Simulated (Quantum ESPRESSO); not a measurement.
# Ge4Si2NB: input and log of a self-consistent run

A calculation, not a measurement. The program is pw.x of Quantum ESPRESSO 7.5 (plane-wave density functional theory). The cell is made up: 8 atoms on a zincblende/diamond lattice, with randomly drawn elements, strain and displacements, not relaxed. PseudoDojo standard norm-conserving files (v0.5 for PBE, v0.4.1 for LDA and PBEsol) set the functional; there is no spin polarisation, spin-orbit coupling or dispersion term, and the masses in the input are unused placeholders.

Input:

```
&control calculation='scf', pseudo_dir='./dojo.nc.sr.pbe.v0_5.standard.upf', outdir='./o', disk_io='medium', tprnfor=.true., tstress=.true. /
&system ibrav=0, nat=8, ntyp=4, nbnd=46, ecutwfc=84.00895049, nosym=.true., tot_charge=0,
 occupations='smearing', smearing='fd', degauss=0.0073498644
/
&electrons conv_thr=7.350e-09, electron_maxstep=60, /
ATOMIC_SPECIES
B 1.0 B.upf
Ge 1.0 Ge.upf
N 1.0 N.upf
Si 1.0 Si.upf
CELL_PARAMETERS angstrom
5.818 0.0 0.0
0.0 5.818 0.0
0.0 0.0 5.818
ATOMIC_POSITIONS angstrom
Ge -0.0308 0.0048 -0.0054
Si 0.0493 2.9196 2.8989
Ge 2.9117 0.0181 2.92
Ge 2.8938 2.9019 -0.0309
N 1.4604 1.4794 1.4405
Si 1.4648 4.365 4.3493
Ge 4.3682 1.4316 4.3439
B 4.357 4.352 1.4315
K_POINTS automatic
6 6 6 1 1 1
```

The log is shortened where brackets say so; the opening notice, blank lines, dates and the lines on written files are dropped, and the path of the files is cut. It prints rydbergs, bohrs and kilobars, and counts compression as positive stress.

```
     Program PWSCF v.7.5
     Parallel version (MPI & OpenMP), running on       1 processor cores
     Number of MPI processes:                 1
     Threads/MPI process:                     1
     [start-up lines left out]
     bravais-lattice index     =            0
     lattice parameter (alat)  =      10.9944  a.u.
     unit-cell volume          =    1328.9779 (a.u.)^3
     number of atoms/cell      =            8
     number of atomic types    =            4
     number of electrons       =        72.00
     number of Kohn-Sham states=           46
     kinetic-energy cutoff     =      84.0090  Ry
     charge density cutoff     =     336.0358  Ry
     scf convergence threshold =      7.3E-09
     mixing beta               =       0.7000
     number of iterations used =            8  plain     mixing
     Exchange-correlation= PBE
                           (   1   4   3   4   0   0   0)
     [axes and pseudopotential details left out]
   Cartesian axes
     site n.     atom                  positions (alat units)
         1        Ge     tau(   1) = (  -0.0052939   0.0008250  -0.0009282  )
         2        Si     tau(   2) = (   0.0084737   0.5018219   0.4982640  )
         3        Ge     tau(   3) = (   0.5004641   0.0031110   0.5018907  )
         4        Ge     tau(   4) = (   0.4973874   0.4987796  -0.0053111  )
         5        N      tau(   5) = (   0.2510141   0.2542798   0.2475937  )
         6        Si     tau(   6) = (   0.2517704   0.7502578   0.7475593  )
         7        Ge     tau(   7) = (   0.7508078   0.2460639   0.7466311  )
         8        B      tau(   8) = (   0.7488828   0.7480234   0.2460468  )
     number of k points=   108  Fermi-Dirac smearing, width (Ry)=  0.0073
     Number of k-points >= 100: set verbosity='high' to print them.
     Dense  grid:   138217 G-vectors     FFT dimensions: (  72,  72,  72)
     Estimated max dynamical RAM per process >     195.45 MB
     Initial potential from superposition of free atoms
     starting charge      71.9952, renormalised to      72.0000
     Starting wfcs are   52 randomized atomic wfcs
     total cpu time spent up to now is       61.5 secs
     per-process dynamical memory:   151.6 Mb
     Self-consistent Calculation
     iteration #  1     ecut=    84.01 Ry     beta= 0.70
     Davidson diagonalization with overlap
     ethr =  1.00E-02,  avg # of iterations =  3.0
     Threshold (ethr) on eigenvalues was too large:
     Diagonalizing with lowered threshold
     Davidson diagonalization with overlap
     ethr =  9.69E-04,  avg # of iterations =  1.7
     total cpu time spent up to now is      352.4 secs
     total energy              =    -757.22626581 Ry
     estimated scf accuracy    <       0.69123587 Ry
     iteration #  2     ecut=    84.01 Ry     beta= 0.70
     Davidson diagonalization with overlap
     ethr =  9.60E-04,  avg # of iterations =  7.2
     total cpu time spent up to now is      538.0 secs
     total energy              =    -756.97169097 Ry
     estimated scf accuracy    <       5.60967499 Ry
     iteration #  3     ecut=    84.01 Ry     beta= 0.70
     Davidson diagonalization with overlap
     ethr =  9.60E-04,  avg # of iterations =  5.1
     total cpu time spent up to now is      686.4 secs
     total energy              =    -757.58889652 Ry
     estimated scf accuracy    <       0.12956010 Ry
     iteration #  4     ecut=    84.01 Ry     beta= 0.70
     Davidson diagonalization with overlap
     ethr =  1.80E-04,  avg # of iterations =  3.9
     total cpu time spent up to now is      828.3 secs
     total energy              =    -757.61262233 Ry
     estimated scf accuracy    <       0.04562096 Ry
     iteration #  5     ecut=    84.01 Ry     beta= 0.70
     Davidson diagonalization with overlap
     ethr =  6.34E-05,  avg # of iterations =  2.3
     total cpu time spent up to now is      998.3 secs
     total energy              =    -757.61962494 Ry
     estimated scf accuracy    <       0.00468622 Ry
     [iterations 6 to 7 left out]
     iteration #  8     ecut=    84.01 Ry     beta= 0.70
     Davidson diagonalization with overlap
     ethr =  8.80E-08,  avg # of iterations =  3.4
     total cpu time spent up to now is     1532.0 secs
     total energy              =    -757.62039062 Ry
     estimated scf accuracy    <       0.00000165 Ry
     iteration #  9     ecut=    84.01 Ry     beta= 0.70
     Davidson diagonalization with overlap
     ethr =  2.29E-09,  avg # of iterations =  4.2
     total cpu time spent up to now is     1805.2 secs
     total energy              =    -757.62039120 Ry
     estimated scf accuracy    <       0.00000062 Ry
     iteration # 10     ecut=    84.01 Ry     beta= 0.70
     Davidson diagonalization with overlap
     ethr =  8.67E-10,  avg # of iterations =  2.1
     total cpu time spent up to now is     1921.6 secs
     total energy              =    -757.62039135 Ry
     estimated scf accuracy    <       0.00000019 Ry
     iteration # 11     ecut=    84.01 Ry     beta= 0.70
     Davidson diagonalization with overlap
     ethr =  2.69E-10,  avg # of iterations =  2.0
     total cpu time spent up to now is     2044.8 secs
     total energy              =    -757.62039140 Ry
     estimated scf accuracy    <       0.00000001 Ry
     iteration # 12     ecut=    84.01 Ry     beta= 0.70
     Davidson diagonalization with overlap
     ethr =  1.95E-11,  avg # of iterations =  2.5
     total cpu time spent up to now is     2175.7 secs
     End of self-consistent calculation
     [lines on levels left out]
!    total energy              =    -757.62039140 Ry
     estimated scf accuracy    <          1.1E-09 Ry
     smearing contrib. (-TS)   =      -0.00671322 Ry
     internal energy E=F+TS    =    -757.61367818 Ry
     The total energy is F=E-TS. E is the sum of the following terms:
     one-electron contribution =    -482.96453256 Ry
     hartree contribution      =     278.17731130 Ry
     xc contribution           =    -187.84456798 Ry
     ewald contribution        =    -364.98188893 Ry
     convergence has been achieved in  12 iterations
     Forces acting on atoms (cartesian axes, Ry/au):
     atom    1 type  2   force =     0.00241324   -0.02896727    0.06360579
     atom    2 type  4   force =    -0.01189884    0.00986022   -0.06128959
     atom    3 type  2   force =     0.00023521   -0.02674597   -0.07232421
     atom    4 type  2   force =     0.00803668    0.01844113    0.06860594
     atom    5 type  3   force =    -0.00782529    0.00952527    0.00928980
     atom    6 type  4   force =    -0.01381877   -0.00345207   -0.00552411
     atom    7 type  2   force =     0.01394362    0.02504486   -0.00940284
     atom    8 type  1   force =     0.00891415   -0.00370618    0.00703923
     Total force =     0.146520     Total SCF correction =     0.000097
     Computing stress (Cartesian axis) and pressure
          total   stress  (Ry/bohr**3)                   (kbar)     P=     -126.12
  -0.00085263  -0.00001359   0.00004444         -125.43       -2.00        6.54
  -0.00001359  -0.00085469  -0.00000626           -2.00     -125.73       -0.92
   0.00004444  -0.00000626  -0.00086462            6.54       -0.92     -127.19
     init_run     :     56.00s CPU     61.45s WALL (       1 calls)
     electrons    :   1988.10s CPU   2114.15s WALL (       1 calls)
     forces       :     22.93s CPU     23.23s WALL (       1 calls)
     stress       :     80.86s CPU     81.22s WALL (       1 calls)
     [timing details left out]
     PWSCF        :  35m48.42s CPU  38m 3.43s WALL
     JOB DONE.
```

In other units: free energy -10307.951 eV for the cell, pressure -12.61 GPa, largest force component 1.860 eV/Å. A rerun of the same cell at another strain at 1437 eV and a 8 x 8 x 8 mesh moved values by no more than 0.004 eV in energy, 0.02 GPa in stress and 0.005 eV/Å in force.